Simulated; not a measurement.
ScBeNO:
```cif
data_BeNOSc
_chemical_formula_sum 'Sc1 Be1 O1 N1'
_space_group_name_H-M_alt 'P3m1'
_space_group_IT_number 156
_space_group_name_Hall 'P 3 -2"'
_cell_length_a 3.24941
_cell_length_b 3.24941
_cell_length_c 4.85319
_cell_angle_alpha 90.000
_cell_angle_beta 90.000
_cell_angle_gamma 120.000
loop_
_atom_site_label
_atom_site_type_symbol
_atom_site_symmetry_multiplicity
_atom_site_Wyckoff_symbol
_atom_site_fract_x
_atom_site_fract_y
_atom_site_fract_z
_atom_site_occupancy
Sc1 Sc 1 b 0.33333 0.66667 0.51773 1
Be1 Be 1 c 0.66667 0.33333 0.98595 1
O1 O 1 b 0.33333 0.66667 0.09245 1
N1 N 1 c 0.66667 0.33333 0.65386 1
```

Relaxed at zero pressure with the unnamed program at the PBE+D3(BJ) level (PAW).

Question: The volume is raised by 6 % and shape and atoms relax at that volume. What pressure results, and how do the axes share the change?

Answer: -7.3 GPa; a 2.2 %, b 2.2 %, c 1.4 %; the energy rises by 16 meV/atom.

Question: The gap sampled on the k-mesh is 3.12 eV before. And after?

Answer: 2.96 eV.

Question: Give the new structure.

Answer: 
Space group P3m1 (No. 156); a = 3.322 Å, b = 3.322 Å, c = 4.921 Å, α = 90.00°, β = 90.00°, γ = 120.00°

```tsv
atom	site	symmetry	x	y	z
Sc	1b	3m.	0.3333	0.6667	0.5201
Be	1c	3m.	0.6667	0.3333	0.9823
O	1b	3m.	0.3333	0.6667	0.0956
N	1c	3m.	0.6667	0.3333	0.6520
```

The phase is kept; no other phase was compared at this pressure.

The start of the workflow was typed in or built on a structure type; neither database checked (COD, Materials Project) lists it. Its standing as an ambient phase is unchecked. The cell was relaxed with PBE+D3(BJ) under the symmetry of its start; whether a distortion lowers the energy is not shown. No spin polarisation was allowed. The volume moved by -22 % from the start of the relaxation.

Potentials: the earlier of the program's two PAW sets.
